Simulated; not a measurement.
Formation energies at 0 K from the unnamed program at the PBE level (PAW), against the elements in the same set-up, with no fitted corrections:

```csv
phase,ΔH_f (eV/atom)
"SrPd, Cmcm (Sr on 4c, Pd on 4c)",-0.599
"SrPd5, P6/mmm (Sr on 1a, Pd on 2c, Pd on 3g)",-0.371
"SrPd2, cubic Laves (MgCu2 type)",-0.636
```

### Question
Is SrPd2, cubic Laves (MgCu2 type) stable against these phases and the elements?

### Answer
The lowest competing mixture is 0.50 SrPd5 + 0.50 SrPd (fractions of atoms) at -0.485 eV/atom, so it lies 151 meV/atom below it and is stable within this set. The full set behind this holds at least three quarters of the ordered compounds of these elements in the selection from the Crystallography Open Database that was checked; others could change the result.

Standing as an ambient phase not checked: SrPd2, cubic Laves (MgCu2 type); SrPd, Cmcm (Sr on 4c, Pd on 4c); SrPd5, P6/mmm (Sr on 1a, Pd on 2c, Pd on 3g). All cells were relaxed under the symmetry of their starts (and spin orders); stability against distortions was not tested throughout. Rows with no word on spin ran without spin polarisation. Scalar-relativistic: spin–orbit coupling is off unless named, which matters more the heavier the elements.

Potentials: the later of the program's two PAW sets.

Formation energies count from the lowest solids of the elements computed at the same level, not from gases.
